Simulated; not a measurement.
Each is relaxed and computed with PBEsol (plane waves, PAW). Which is the only one with a gap?
A) SiO2, P4_12_12 (Si on 4a, O on 8b)
B) Mg2Si, P4/nmm (Mg on 2a, Mg on 2c, Si on 2c)
C) TaSi2, MoSi2 or CaC2 type
D) SiB2Mo5, I4/mcm (Si on 4a, B on 8h, Mo on 4c, Mo on 16l)

A, SiO2, P4_12_12 (Si on 4a, O on 8b). SiO2: gap 5.57 eV (direct); SiB2Mo5: metal; TaSi2: metal; Mg2Si: metal. Constructed cells (a structure type filled with these elements, in neither database checked): TaSi2, MoSi2 or CaC2 type. Not the usual ambient phase: Mg2Si, P4/nmm (Mg on 2a, Mg on 2c, Si on 2c). Standing as an ambient phase not checked: SiB2Mo5, I4/mcm (Si on 4a, B on 8h, Mo on 4c, Mo on 16l). All cells were relaxed under the symmetry of their starts (and spin orders); stability against distortions was not tested throughout. Rows with no word on spin ran without spin polarisation. Scalar-relativistic: spin–orbit coupling is off unless named, which matters more the heavier the elements.

Potentials: the later of the program's two PAW sets.
